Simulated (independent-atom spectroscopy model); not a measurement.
Angle-resolved photoemission from 12 nm CaF₂ on MgO

Simulated: angle-resolved photoelectron peak ratio of a uniform film on a substrate, with effective attenuation lengths from TPP-2M inelastic mean free paths (nominal band gaps) corrected for elastic scattering by the single-scattering albedo, Dirac-Hartree-Slater cross sections, magic-angle geometry in the dipole approximation. Angles are from the surface normal. Film CaF₂ (2.93 g/cm³) on MgO (3.58 g/cm³), photon energy 9251.7 eV, peaks Ca 1s (film) and Mg 1s (substrate).

Attenuation lengths: 11.0 nm for the film peak in the film, 16.0 nm for the substrate peak in the film and 12.8 nm in the substrate.

The ratio is R = R∞·[1 − exp(−d/(L_f cos θ))]/exp(−d/(L_s cos θ)), with L_f and L_s the first two lengths and R∞ = 2.606 the ratio of the bulk signals, which holds the third.

```
emission angle (°)  film/substrate ratio
                 0                  3.65
                10                  3.73
                20                  3.97
                30                  4.43
                40                  5.26
                45                  5.91
                50                  6.82
                55                  8.18
```
